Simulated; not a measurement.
LaAlO₃:
```yaml
crystal:
  lattice:
    - [2.67665, 1.54536, 4.34951]
    - [-2.67665, 1.54536, 4.34951]
    - [0.00000, -3.09073, 4.34951]
  atoms:
    - { symbol: La, position: [0.25000, 0.25000, 0.25000] }
    - { symbol: La, position: [0.75000, 0.75000, 0.75000] }
    - { symbol: Al, position: [0.00000, 0.00000, 0.00000] }
    - { symbol: Al, position: [0.50000, 0.50000, 0.50000] }
    - { symbol: O, position: [0.78590, 0.71410, 0.25000] }
    - { symbol: O, position: [0.25000, 0.78590, 0.71410] }
    - { symbol: O, position: [0.71410, 0.25000, 0.78590] }
    - { symbol: O, position: [0.21410, 0.28590, 0.75000] }
    - { symbol: O, position: [0.75000, 0.21410, 0.28590] }
    - { symbol: O, position: [0.28590, 0.75000, 0.21410] }
```

Relaxed with PBEsol. Special points in fractions of this cell's reciprocal vectors: Γ (0.000, 0.000, 0.000); T (0.500, 0.500, 0.500); H2 (0.749, 0.251, 0.500); H0 (0.500, -0.251, 0.251); L (0.500, 0.000, 0.000); S0 (0.375, -0.375, 0.000); S2 (0.625, 0.000, 0.375); F (0.500, 0.000, 0.500).

### Question
List the band energies nearest the valence-band maximum at these points for plane-wave PAW PBEsol with spin–orbit coupling.

### Answer
In eV from the valence-band maximum; about four levels below and three above (degenerate sets whole), none deeper than 8.9 eV; points with the same levels are listed once.

```
k                     below                above
--  -----------------------  -------------------
Γ     -0.05 -0.05 0.00 0.00  3.93 3.93 3.94 3.94
T   -0.49 -0.49 -0.49 -0.49  4.66 4.66 4.66 4.66
H2  -0.53 -0.53 -0.51 -0.51  4.62 4.62 4.64 4.64
L   -0.23 -0.23 -0.23 -0.23  4.59 4.59 4.59 4.59
S0  -0.90 -0.90 -0.13 -0.13  4.60 4.60 4.64 4.64
F   -0.89 -0.89 -0.01 -0.01  4.60 4.60 4.65 4.65
```

Space group R-3c. The cell was relaxed with PBEsol under the symmetry of its start; of distortions, only those at the zone centre were tested.

Potentials: the later of the program's two PAW sets.
